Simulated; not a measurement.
Input:

Input:
```yaml
crystal:
  lattice:
    - [3.9799996781, 0.0, 0.0]
    - [0.0, 3.9799996781, 0.0]
    - [0.0, 0.0, 7.2317051451]
  atoms:
    - { symbol: Cd, position: [0.5, 0.5, 0.0] }
    - { symbol: As, position: [0.0, 0.0, 0.5] }
    - { symbol: Pt, position: [0.0, 0.5, 0.2863733542] }
    - { symbol: Pt, position: [0.0, 0.5, 0.7136266458] }
    - { symbol: Pt, position: [0.5, 0.0, 0.2863733542] }
    - { symbol: Pt, position: [0.5, 0.0, 0.7136266458] }
    - { symbol: Pt, position: [0.0, 0.0, 0.0] }
kpoints:
  mp_grid: { grid: [10, 10, 6] }
hamiltonian:
  xc: r2scan
  pseudopotentials: { kind: paw }
scf:
  occupations: { method: gaussian, width: 0.05 }
relax:
  f_tol: 0.01
  max_steps: 60
  cell: { stress_tol: 0.015 }
output: { eigenvalues: true }
```

Output (shortened):

```
Pseudopotential: Cd, paw, valence charge 20
Pseudopotential: As, paw, valence charge 15
Pseudopotential: Pt, paw, valence charge 18
Functional definition: r2SCAN
Crystal: 7 atoms, lattice volume = 114.553 Å³
Basis set: ecut = 500 eV, 2907 PW (Γ), exchange–correlation on 120×120×216 points (64 copies of the dense FFT grid, shifted against one another)
Bands: 75, of which v1, the nominal top of the filled ones, is band 63 counted from 1 (62 counted from 0)
Symmetry: 16 space group operations
Space group: P4/mmm (ITA 123), of the structure as read, at distance tolerance 4.9e-5 Å
k-points: 84 of 600
SCF iter   1: F=—  HF=-75818.772331 eV  |F-HF|=—  |Δ(HF+E_count)|=         —  Δρ=1.30e-2  dr2=1.97e-1  dr2_τ=8.55e-2  ethr=1.77e-3  ⟨swp⟩=6.0  Hψ=22639  notcnv=0  defer=42
preconditioner: auto → LDOS
SCF iter   2: F=—  HF=-75818.856895 eV  |F-HF|=—  |Δ(HF+E_count)|=   8.46e-2  Δρ=1.36e-2  dr2=2.27e-1  dr2_τ=3.47e-2  ethr=1.57e-4  ⟨swp⟩=2.3  Hψ=12349  notcnv=0  defer=517
SCF iter   3: F=—  HF=-75818.796242 eV  |F-HF|=—  |Δ(HF+E_count)|=   6.07e-2  Δρ=1.48e-3  dr2=3.29e-3  dr2_τ=4.62e-4  ethr=1.57e-4  ⟨swp⟩=2.5  Hψ=10468  notcnv=0  defer=517
SCF iter   4: F=—  HF=-75818.795870 eV  |F-HF|=—  |Δ(HF+E_count)|=   3.72e-4  Δρ=3.80e-4  dr2=2.76e-4  dr2_τ=1.30e-5  ethr=2.63e-6  ⟨swp⟩=2.0  Hψ=9195  notcnv=0  defer=513
SCF iter   5: F=—  HF=-75818.795811 eV  |F-HF|=—  |Δ(HF+E_count)|=   5.91e-5  Δρ=1.60e-4  dr2=8.56e-5  dr2_τ=4.84e-6  ethr=2.21e-7  ⟨swp⟩=2.0  Hψ=9878  notcnv=0  defer=513
SCF iter   6: F=—  HF=-75818.795777 eV  |F-HF|=—  |Δ(HF+E_count)|=   3.35e-5  Δρ=4.62e-5  dr2=2.51e-6  dr2_τ=2.57e-7  ethr=6.85e-8  ⟨swp⟩=2.0  Hψ=8515  notcnv=0  defer=513
SCF iter   7: F=—  HF=-75818.795777 eV  |F-HF|=—  |Δ(HF+E_count)|=   4.90e-7  Δρ=1.29e-5  dr2=3.48e-7  dr2_τ=9.54e-9  ethr=2.01e-9  ⟨swp⟩=2.0  Hψ=10463  notcnv=0  defer=513
SCF iter   8: F=-75818.795777 eV  HF=-75818.795777 eV  |F-HF|=1.19e-8  |Δ(HF+E_count)|=   8.26e-8  Δρ=3.50e-6  dr2=1.04e-8  dr2_τ=8.15e-10  ethr=8.00e-11  ⟨swp⟩=9.2  Hψ=25384  notcnv=0
SCF 1 converged in 8 iterations: F = -75818.795777 eV  dr2 = 1.04e-8
relax step   1: F+E_penalty+E_count = -75818.79577703 eV  Δ(F+E_penalty+E_count) = +0.000e0 eV  max|allowed force component| = 6.288e-3 eV/Å  Δτ_max = 0.0000 Å  P = -0.008 GPa  Ω = 114.553 Å³  (8 SCF iters, dr2 threshold 1.00e-7 eV, accepted)
Crystal: 7 atoms, lattice volume = 114.561 Å³
Basis set: ecut = 500 eV, 2891 PW (Γ), exchange–correlation on 120×120×216 points (64 copies of the dense FFT grid, shifted against one another)
iter 1 solved again at ethr=9.47e-9 eV; its pass at ethr=3.10e-3 eV (dr2=1.18e-5 eV) is discarded
SCF iter   1: F=—  HF=-75818.795403 eV  |F-HF|=—  |Δ(HF+E_count)|=         —  Δρ=1.39e-4  dr2=1.28e-5  dr2_τ=7.61e-4  ethr=9.47e-9  ⟨swp⟩=3.0  Hψ=26474  notcnv=0
preconditioner: auto → LDOS
SCF iter   2: F=—  HF=-75818.795804 eV  |F-HF|=—  |Δ(HF+E_count)|=   4.01e-4  Δρ=9.34e-5  dr2=1.92e-5  dr2_τ=6.74e-7  ethr=9.47e-9  ⟨swp⟩=2.2  Hψ=11588  notcnv=0
SCF iter   3: F=—  HF=-75818.795800 eV  |F-HF|=—  |Δ(HF+E_count)|=   3.97e-6  Δρ=4.06e-5  dr2=9.49e-7  dr2_τ=1.61e-7  ethr=9.47e-9  ⟨swp⟩=2.0  Hψ=9091  notcnv=0
SCF iter   4: F=—  HF=-75818.795800 eV  |F-HF|=—  |Δ(HF+E_count)|=   1.70e-7  Δρ=1.39e-5  dr2=4.78e-7  dr2_τ=3.53e-8  ethr=7.59e-10  ⟨swp⟩=2.0  Hψ=10437  notcnv=0
SCF iter   5: F=—  HF=-75818.795800 eV  |F-HF|=—  |Δ(HF+E_count)|=   6.90e-8  Δρ=2.87e-6  dr2=2.30e-8  dr2_τ=8.25e-10  ethr=3.82e-10  ⟨swp⟩=2.0  Hψ=9100  notcnv=0
SCF iter   6: F=-75818.795800 eV  HF=-75818.795800 eV  |F-HF|=3.93e-10  |Δ(HF+E_count)|=   4.21e-9  Δρ=7.24e-7  dr2=6.75e-10  dr2_τ=1.13e-10  ethr=1.42e-11  ⟨swp⟩=4.0  Hψ=19288  notcnv=0
SCF 2 converged in 6 iterations: F = -75818.795800 eV  dr2 = 6.75e-10
relax step   2: F+E_penalty+E_count = -75818.79580041 eV  Δ(F+E_penalty+E_count) = -2.338e-5 eV  max|allowed force component| = 1.366e-3 eV/Å  Δτ_max = 0.0008 Å  P = -0.034 GPa  Ω = 114.561 Å³  energy of the carried Pulay correction = -3.807e-6 eV  (6 SCF …
Crystal: 7 atoms, lattice volume = 114.531 Å³
iter 1 solved again at ethr=2.10e-9 eV; its pass at ethr=3.10e-3 eV (dr2=2.63e-6 eV) is discarded
SCF iter   1: F=—  HF=-75818.795787 eV  |F-HF|=—  |Δ(HF+E_count)|=         —  Δρ=4.62e-5  dr2=2.65e-6  dr2_τ=4.65e-5  ethr=2.10e-9  ⟨swp⟩=3.0  Hψ=25290  notcnv=0
preconditioner: auto → LDOS
SCF iter   2: F=—  HF=-75818.795822 eV  |F-HF|=—  |Δ(HF+E_count)|=   3.46e-5  Δρ=5.52e-5  dr2=5.15e-6  dr2_τ=4.44e-7  ethr=2.10e-9  ⟨swp⟩=2.0  Hψ=11521  notcnv=0
SCF iter   3: F=—  HF=-75818.795820 eV  |F-HF|=—  |Δ(HF+E_count)|=   1.28e-6  Δρ=1.31e-5  dr2=1.52e-7  dr2_τ=1.61e-8  ethr=2.10e-9  ⟨swp⟩=2.0  Hψ=9583  notcnv=0
SCF iter   4: F=—  HF=-75818.795820 eV  |F-HF|=—  |Δ(HF+E_count)|=   1.00e-8  Δρ=3.82e-6  dr2=2.89e-8  dr2_τ=1.44e-9  ethr=1.22e-10  ⟨swp⟩=2.0  Hψ=8336  notcnv=0
SCF iter   5: F=—  HF=-75818.795820 eV  |F-HF|=—  |Δ(HF+E_count)|=   3.23e-9  Δρ=1.06e-6  dr2=5.98e-9  dr2_τ=2.94e-10  ethr=2.31e-11  ⟨swp⟩=2.0  Hψ=9099  notcnv=0
SCF iter   6: F=-75818.795820 eV  HF=-75818.795820 eV  |F-HF|=3.78e-10  |Δ(HF+E_count)|=  9.31e-10  Δρ=4.14e-7  dr2=4.28e-10  dr2_τ=2.67e-11  ethr=4.75e-12  ⟨swp⟩=4.0  Hψ=18902  notcnv=0
SCF 3 converged in 6 iterations: F = -75818.795820 eV  dr2 = 4.28e-10
relax step   3: F+E_penalty+E_count = -75818.79582040 eV  Δ(F+E_penalty+E_count) = -2.000e-5 eV  max|allowed force component| = 1.802e-4 eV/Å  Δτ_max = 0.0002 Å  P = +0.023 GPa  Ω = 114.531 Å³  energy of the carried Pulay correction = +1.148e-5 eV  (6 SCF …
Crystal: 7 atoms, lattice volume = 114.545 Å³
iter 1 solved again at ethr=4.33e-10 eV; its pass at ethr=3.10e-3 eV (dr2=5.42e-7 eV) is discarded
SCF iter   1: F=—  HF=-75818.795811 eV  |F-HF|=—  |Δ(HF+E_count)|=         —  Δρ=1.70e-5  dr2=5.25e-7  dr2_τ=3.36e-6  ethr=4.33e-10  ⟨swp⟩=2.0  Hψ=23264  notcnv=0
preconditioner: auto → LDOS
SCF iter   2: F=—  HF=-75818.795815 eV  |F-HF|=—  |Δ(HF+E_count)|=   3.51e-6  Δρ=2.27e-5  dr2=7.12e-7  dr2_τ=8.93e-8  ethr=4.20e-10  ⟨swp⟩=2.0  Hψ=10871  notcnv=0
SCF iter   3: F=—  HF=-75818.795814 eV  |F-HF|=—  |Δ(HF+E_count)|=   1.89e-7  Δρ=3.37e-6  dr2=1.46e-8  dr2_τ=1.32e-9  ethr=4.20e-10  ⟨swp⟩=2.0  Hψ=8575  notcnv=0
SCF iter   4: F=—  HF=-75818.795814 eV  |F-HF|=—  |Δ(HF+E_count)|=   1.40e-9  Δρ=1.22e-6  dr2=3.82e-9  dr2_τ=2.75e-10  ethr=1.17e-11  ⟨swp⟩=2.0  Hψ=10437  notcnv=0
SCF iter   5: F=-75818.795814 eV  HF=-75818.795814 eV  |F-HF|=3.49e-10  |Δ(HF+E_count)|=  8.88e-10  Δρ=3.57e-7  dr2=4.86e-10  dr2_τ=2.98e-11  ethr=1.29e-12  ⟨swp⟩=4.2  Hψ=19928  notcnv=0
SCF 4 converged in 5 iterations: F = -75818.795814 eV  dr2 = 4.86e-10
relax step   4: F+E_penalty+E_count = -75818.79581433 eV  Δ(F+E_penalty+E_count) = +6.080e-6 eV  max|allowed force component| = 2.656e-5 eV/Å  Δτ_max = 0.0000 Å  P = -0.002 GPa  Ω = 114.545 Å³  energy of the carried Pulay correction = +4.426e-6 eV  (5 SCF …
Crystal: 7 atoms, lattice volume = 114.545 Å³
iter 1 solved again at ethr=9.18e-8 eV; its pass at ethr=3.10e-3 eV (dr2=1.15e-4 eV) is discarded
SCF iter   1: F=—  HF=-75818.795781 eV  |F-HF|=—  |Δ(HF+E_count)|=         —  Δρ=5.17e-5  dr2=5.58e-8  dr2_τ=6.12e-9  ethr=9.18e-8  ⟨swp⟩=4.0  Hψ=39067  notcnv=0
preconditioner: auto → LDOS
SCF iter   2: F=—  HF=-75818.795810 eV  |F-HF|=—  |Δ(HF+E_count)|=   2.93e-5  Δρ=2.02e-6  dr2=7.32e-9  dr2_τ=6.94e-10  ethr=4.47e-11  ⟨swp⟩=2.9  Hψ=12571  notcnv=0
SCF iter   3: F=—  HF=-75818.795810 eV  |F-HF|=—  |Δ(HF+E_count)|=  5.97e-10  Δρ=1.65e-6  dr2=6.45e-9  dr2_τ=5.66e-10  ethr=5.85e-12  ⟨swp⟩=2.0  Hψ=10739  notcnv=0
SCF iter   4: F=—  HF=-75818.795810 eV  |F-HF|=—  |Δ(HF+E_count)|=   1.21e-9  Δρ=5.50e-7  dr2=4.55e-10  dr2_τ=1.57e-11  ethr=5.16e-12  ⟨swp⟩=2.0  Hψ=8212  notcnv=0
SCF iter   5: F=—  HF=-75818.795810 eV  |F-HF|=—  |Δ(HF+E_count)|=  7.28e-11  Δρ=1.03e-7  dr2=3.51e-11  dr2_τ=1.91e-12  ethr=1.00e-12  ⟨swp⟩=1.2  Hψ=6377  notcnv=0
SCF iter   6: F=-75818.795810 eV  HF=-75818.795810 eV  |F-HF|=1.46e-11  |Δ(HF+E_count)|=  1.46e-11  Δρ=2.34e-8  dr2=7.13e-13  dr2_τ=5.72e-14  ethr=1.00e-12  ⟨swp⟩=5.8  Hψ=24947  notcnv=0
SCF 5 converged in 6 iterations: F = -75818.795810 eV  dr2 = 7.13e-13
relax step   5: F+E_penalty+E_count = -75818.79581007 eV  Δ(F+E_penalty+E_count) = +4.256e-6 eV  max|allowed force component| = 3.435e-5 eV/Å  Δτ_max = 0.0000 Å  P = -0.002 GPa  Ω = 114.545 Å³  stress off target by 3.06e-3 GPa  SCF on the basis re-selected at …
basis re-selected at this cell: Δ(F+E_penalty+E_count) = +4.256e-6 eV, ΔP = +0.000 GPa vs the last step
the relaxation is at rest under the 16 symmetry operations that the run kept from its start: a minimum is not shown …
SCF converged after 6 iterations
Free energy (F): -75818.795810 eV
Harris-Foulkes:  -75818.795810 eV  (|F-HF|=1.46e-11)
Internal energy: -75818.791724 eV  (E = F + TS)
E sigma→0 (E₀):  -75818.793767 eV
Entropy (-TS):   -0.004086 eV (-0.584 meV/atom)
Fermi energy:    19.591270 eV
--- Per-component energies (eV) ---
  E_band       = -1432.987765
  E_kinetic    = 3806.955341
  E_local      = -12316.347532  (includes V_loc(G=0)·N_el)
  E_nonlocal   = 379.477996
  E_hartree    = 5212.939364
  E_xc         = -1495.762405
  E_vxc        = -2022.530611  (∫ρ·V_xc dr)
  E_paw        = -53357.901455  (= ΣΔE_a)
  E_vpaw       = -1836.712192  (= ΣTr[D̂ρ^β])
  E_aug_tail   = 0.000744  (compensation charges beyond the density's cutoff)
  E_vtau       = 130.289706  (kinetic-family band-sum trace: ∫τ·v_τ [+ j·A + Jᵃ·Aᵃ] dr)
  E_ewald      = -18044.974127
  E_core_change = -3.179651  (= ΣΔE_core)
  E_smearing   = -0.004086  (= −TS)
  E_closure    = 0.000000  (closes the sum)
  Σ components = -75818.795810   (vs F -75818.795810, Δ=0.00e0)
  [band-id]    e_kinetic+e_local+e_nonlocal+2·e_hartree+e_vxc+e_vpaw+e_augmentation_tail+e_vtau = -1432.987820   (vs E_band -1432.987765, Δ=-5.50e-5)
--- Forces (eV/Å), atoms counted from 1 ---
  atom   1  Cd     0.00000000     0.00000000     0.00000000
  atom   2  As     0.00000000     0.00000000     0.00000000
  atom   3  Pt     0.00000000     0.00000000     0.00003435
  atom   4  Pt     0.00000000     0.00000000    -0.00003435
  atom   5  Pt     0.00000000     0.00000000     0.00003435
  atom   6  Pt     0.00000000     0.00000000    -0.00003435
  atom   7  Pt     0.00000000     0.00000000     0.00000000
  max |Σ_I F_I| component: 2.78e-17 eV/Å
--- Stress (GPa, compression-positive) ---
       -0.000725       0.000000       0.000000
        0.000000      -0.000725       0.000000
        0.000000       0.000000      -0.003064
  P = ⅓ Tr σ = -0.0015 GPa (-0.015 kbar)
--- Band table (eV; the first three rows and the last of 84) ---
  k-point 0: bands = ["-85.2500", "-80.5489", "-80.5474", "-80.5280", "-80.5267", "-80.1170", "-45.4123", "-45.4123", "-45.4059", "-34.3975", "-34.3975", "-34.3888", "-34.3888", "-34.2016", "-34.1756", "-34.1546", "-34.1128", "-34.0316", "-34.0316", …
  k-point 1: bands = ["-85.2500", "-80.5488", "-80.5474", "-80.5280", "-80.5268", "-80.1170", "-45.4123", "-45.4123", "-45.4059", "-34.3970", "-34.3970", "-34.3894", "-34.3894", "-34.2073", "-34.1694", "-34.1544", "-34.1130", "-34.0316", "-34.0316", …
  k-point 2: bands = ["-85.2500", "-80.5488", "-80.5475", "-80.5280", "-80.5268", "-80.1170", "-45.4123", "-45.4123", "-45.4059", "-34.3954", "-34.3954", "-34.3909", "-34.3909", "-34.2150", "-34.1607", "-34.1540", "-34.1134", "-34.0316", "-34.0316", …
  k-point 83: bands = ["-85.2499", "-80.5383", "-80.5383", "-80.5370", "-80.5370", "-80.1171", "-45.4129", "-45.4129", "-45.4059", "-34.5057", "-34.4858", "-34.2328", "-34.2288", "-34.1925", "-34.1891", "-34.1764", "-34.1764", "-34.1478", "-34.1478", …
--- Relaxed structure (4 steps of the walk, 4 accepted, 1 SCFs on fresh bases) ---
  F+E_penalty+E_count = -75818.79581007 eV   max|allowed force component| = 3.435e-5 eV/Å   (the final SCF, on the basis selected at the relaxed cell)
  cell:  # Å, volume = 114.5447 Å³
    - [3.9810577223980084, 0.0, 0.0]
    - [0.0, 3.9810577223980084, 0.0]
    - [0.0, 0.0, 7.227331766676904]
  atoms:
    - { symbol: Cd, position: [0.49999999999999994, 0.49999999999999994, 0.0] }
    - { symbol: As, position: [0.0, 0.0, 0.5] }
    - { symbol: Pt, position: [0.0, 0.49999999999999994, 0.2864672311301973] }
    - { symbol: Pt, position: [0.0, 0.49999999999999994, 0.7135327688698027] }
    - { symbol: Pt, position: [0.49999999999999994, 0.0, 0.2864672311301973] }
    - { symbol: Pt, position: [0.49999999999999994, 0.0, 0.7135327688698027] }
    - { symbol: Pt, position: [0.0, 0.0, 0.0] }
```

Cost: around 5 core-minutes (rough) on shared cores.

The workflow started from a Materials Project entry (that database holds measured and hypothetical structures alike); the Crystallography Open Database copy checked does not list it. Whether it is the stable phase at ambient conditions was not checked. Symmetry was held in the r²SCAN relaxation; its stability against distortions is not shown here. No spin polarisation was allowed. Scalar-relativistic: spin–orbit coupling is off unless named, which matters more the heavier the elements.

Potentials: the later of the program's two PAW sets.

The program is a plane-wave DFT code.
